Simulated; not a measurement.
ZnS:
```yaml
crystal:
  lattice:
    - [0.00000, 2.51675, 2.51675]
    - [2.51675, 0.00000, 2.51675]
    - [2.51675, 2.51675, 0.00000]
  atoms:
    - { symbol: Zn, position: [0.50000, 0.50000, 0.50000] }
    - { symbol: S, position: [0.00000, 0.00000, 0.00000] }
```

Relaxed with PBE+D3(BJ). Special points in fractions of this cell's reciprocal vectors: Γ (0.000, 0.000, 0.000); X (0.500, 0.000, 0.500); U (0.625, 0.250, 0.625); K (0.375, 0.375, 0.750); L (0.500, 0.500, 0.500); W (0.500, 0.250, 0.750).

Task: List the band energies nearest the Fermi level at these points for the unnamed program at the PBE+D3(BJ) level (PAW).

Result: In eV from the Fermi level; about four levels below and three above (degenerate sets whole), none deeper than 8.9 eV; … stands for higher levels left out; points with the same levels are listed once.

```
k                                below        above
-  -----------------------------------  -----------
Γ  -6.38 -6.38 -6.38 -0.67 -0.67 -0.67       2.06 …
X              -5.48 -2.68 -2.68 -0.32       5.30 …
U              -5.95 -4.65 -4.42 -1.83  1.78 6.90 …
L        -6.21 -6.21 -5.47 -0.11 -0.11       3.82 …
W              -5.82 -4.12 -4.12 -3.72  3.59 6.83 …
```

Space group Fm-3m (rock salt). This is a known high-pressure phase of the composition, computed here at zero pressure and temperature. The PBE+D3(BJ) relaxation kept the symmetry of its start; its stability against distortions is not shown here.

Potentials: the earlier of the program's two PAW sets.
